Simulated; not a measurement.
BaTe:
```
CELL_PARAMETERS angstrom
      5.85885     0.00000     0.00000
     -2.92942     5.07391     0.00000
      0.00000     0.00000    33.00000
ATOMIC_POSITIONS crystal
  Ba 0.33333 0.66667 0.45024
  Te 0.66667 0.33333 0.44606
  Te 0.33333 0.66667 0.55394
  Ba 0.66667 0.33333 0.54976
```
The layer is periodic in x and y and isolated along z.

Relaxed with PBE. Special points in fractions of this cell's reciprocal vectors: Γ (0.000, 0.000, 0.000); M (0.500, 0.000, 0.000); K (0.333, 0.333, 0.000).

Q: List the band energies nearest the valence-band maximum at these points for DFT-PBE with spin–orbit coupling with PAW potentials.

A: In eV from the valence-band maximum; about four levels below and three above (degenerate sets whole), none deeper than 8.9 eV; points with the same levels are listed once.

```tsv
k	below	above
Γ	-0.41 -0.41 -0.20 -0.20	2.70 2.70 3.46 3.46
M	-0.16 -0.16 -0.04 -0.04	3.13 3.13 3.17 3.17
K	-0.22 -0.22 0.00 0.00	2.64 2.64 2.84 2.84
```

Space group P-3m1. The layer was typed in or built on a layer type; whether it exists free-standing was not checked. The PBE relaxation kept the symmetry of its start; its stability against distortions is not shown here.

Potentials: the later of the program's two PAW sets.
